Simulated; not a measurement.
**An elastic constant from a strain scan in KCaBr3**

Theory: DFT PBE, scalar-relativistic, plane waves, PAW. The runs took a 420 eV cutoff, a Γ-centred 4×4×4 mesh and Gaussian smearing (0.05 eV). No spin polarisation. Energies are free energies at this smearing, counted from the undisturbed cell; pressure is positive in compression.

The starting cell (relaxed at this level; it needn't be the usual structure):

```yaml
crystal:
  lattice:
    - [4.05875, -4.06169, 0.04826]
    - [4.05875, 4.06169, 0.04826]
    - [0.05374, 0.00000, 5.76995]
  atoms:
    - { symbol: K, position: [0.97563, 0.97563, 0.90105] }
    - { symbol: Ca, position: [0.50210, 0.50210, 0.52579] }
    - { symbol: Br, position: [0.00280, 0.49515, 0.55268] }
    - { symbol: Br, position: [0.51787, 0.51787, 0.03109] }
    - { symbol: Br, position: [0.49515, 0.00280, 0.55268] }
```

The cell is strained by ε times the Voigt pattern (0, 0, 1, 0, 0, 0) (xx, yy, zz, yz, xz, xy; engineering shear) with fractional coordinates fixed. The cell holds 5 atoms in V0 = 190.22 Å³. The stress column is τ = (1/V0) dE/dε, got from the stress tensor σ (compression positive) at each point as −det(1 + εP) σ : P(1 + εP)⁻¹, with P the pattern as a tensor.

```csv
ε,ΔE (meV/atom),τ (GPa)
-0.0600,21.491,-3.381
-0.0450,11.386,-2.321
-0.0300,4.771,-1.418
0.0000,0.000,0.000
0.0150,1.005,0.549
0.0300,3.805,1.010
0.0450,8.110,1.396
0.0600,?,?
```

**Question.** Which combination of elastic constants does this scan measure, and how large is it?

**Answer.** For small ε, τ = τ0 + Kε with K = pᵀCp, which for this pattern is C33 in the Cartesian frame shown. The parabola through τ at ε = -0.0300, 0 and 0.0150 has slope K = 40 GPa at zero. The energies per cell, E = NΔE, of the same two points give K = 2[E(ε₊)/ε₊ − E(ε₋)/ε₋]/[(ε₊ − ε₋)V0] = 42 GPa, in agreement. These are clamped-ion values.

**Question.** Predict the withheld row at ε = 0.0600 from the harmonic law, and compare.

**Answer.** ΔE = V0(τ0 ε + Kε²/2)/N = 17.156 meV/atom and τ = 2.41 GPa. The calculation gives 13.669 meV/atom and 1.72 GPa: the energy lies 20 % below the harmonic value, as bonds soften when stretched.

Forces appear on the atoms along this scan, and letting them relax would lower the energy and soften the response.

Cost: 8 runs of about 2.3 core-minutes in all, on Intel Xeon Processor @ 2.50GHz (Skylake/Cascade Lake) (shared hosts).